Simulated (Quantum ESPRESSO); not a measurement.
# Electric field gradients in LiY(BH4)4 (changed cell)

```
LiYB4H16
1.0
    6.27920     0.00000     0.00000
    0.00000     6.27920     0.00000
    0.00000     0.00000     6.33325
Li Y B H
1 1 4 16
Direct
  0.00000   0.00000   0.50000
  0.50000   0.50000   0.50000
  0.74462   0.74462   0.30937
  0.74462   0.25538   0.69063
  0.25538   0.25538   0.30937
  0.25538   0.74462   0.69063
  0.76097   0.76097   0.50367
  0.76097   0.23903   0.49633
  0.23903   0.23903   0.50367
  0.23903   0.76097   0.49633
  0.86331   0.86331   0.21562
  0.86331   0.13669   0.78438
  0.13669   0.13669   0.21562
  0.13669   0.86331   0.78438
  0.77626   0.55607   0.26475
  0.55607   0.22374   0.73525
  0.22374   0.44393   0.26475
  0.44393   0.77626   0.73525
  0.77626   0.44393   0.73525
  0.55607   0.77626   0.26475
  0.22374   0.55607   0.73525
  0.44393   0.22374   0.26475
```
The cell was made here from a computed Materials Project entry: H15 and its equivalents moved by 0.04 Å along (-0.95, 0.09, -0.30), space group kept. The parent is LiY(BH4)4 in P-42m; whether this form has been observed was not checked. Stability against distortions was not tested. The layers lie 2.7 Å apart; this gap hangs on dispersion, and neither it nor the stacking was checked against the measured crystal. The run has no spin polarisation.

Computed: field gradients by the PAW reconstruction of the field gradient on a scalar-relativistic PBE ground state (a modified build of Quantum ESPRESSO, JTH datasets), 30 Ha, k-mesh 4×4×4 through Γ.

```csv
site,site symmetry,Vzz (a.u.),η_Q,∣C_Q∣ (MHz)
Li (atom 1),-42m,under 0.02,–,under 0.19 (⁷Li)
Y (atom 2),-42m,0.501,0.00,–
"B (atoms 3, 4, 5, 6)",m,-0.081,0.51,0.77 (¹¹B)
"H1 (atoms 7, 8, 9, 10)",m,0.157,0.35,0.11 (²H)
"H2 (atoms 11, 12, 13, 14)",m,0.188,0.08,0.13 (²H)
"H3 (atoms 15, 16, 17, 18, 19, 20, …)",1,0.166,0.19,0.11 (²H)
```

Quadrupole moments taken as inputs (sizes, barn, from the tables of PySCF and pymatgen): ⁷Li 0.0401, ¹¹B 0.0406, ²H 0.00286.

Principal values are ordered |Vxx| ≤ |Vyy| ≤ |Vzz|, η = (Vxx − Vyy)/Vzz, and C_Q = eQVzz/h is given by its size. Cores are frozen. Against all-electron runs on small test molecules, this scheme's |Vzz| missed by +19 % on B, −3 to +1 % on H. Y had no test against all-electron runs.
